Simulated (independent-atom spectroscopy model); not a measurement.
Rb₂HfF₆: microprobe k-ratios

Material: Rb₂HfF₆, density 4.905 g/cm³ (from a cell in the Crystallography Open Database). Simulated microprobe data: single-scattering Monte Carlo (8000 tracks, Dirac elastic cross sections, Joy-Luo stopping), k-ratios against notional pure-element standards, absorption on the way out, no fluorescence or Coster-Kronig feeding. H to Be give no line. Absorption of lines under 1 keV comes from tables that are poor there, so their k-ratios are uncertain by tens of per cent; lines near an edge of the matrix are ill-defined too.

Beam 15 keV at normal incidence, take-off angle 52.5°.

```
 line  mass share (%)  k-ratio  k / mass fraction  escaping fraction  mean depth (nm)
Rb Lα            36.9    0.312               0.85               0.72              360
Hf Lα            38.5    0.319               0.83               0.99              220
 F Kα            24.6    0.145               0.59               0.38              390
```

Run: 0.56 s of CPU time on 1 thread of Intel(R) Xeon(R) Processor @ 2.60GHz (shared host), peak memory 0.87 GiB. The time includes the standards where they had not yet been cached.
